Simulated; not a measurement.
In DFT-PBE with PAW potentials, N in the tetragonal phase (P4_2/mnm; N on 4f) relaxes to a = 4.493 Å, c = 5.771 Å.

The Kohn–Sham gap is 7.43 eV (indirect). The valence maximum lies on the M–A line, 98 % of the way from M and the conduction minimum at Γ.

The start of the workflow was typed in or built on a structure type; the Crystallography Open Database copy checked does not list it. It is not the usual solid phase (space group No. 205). The cell was relaxed with PBE under the symmetry of its start; whether a distortion lowers the energy is not shown. The substance is a gas or liquid at ambient conditions. The volume moved by 46 % from the start of the relaxation. A crystal of weakly bound units computed without a dispersion correction: the cell and the soft elastic constants depend strongly on that.

Potentials: the later of the program's two PAW sets.
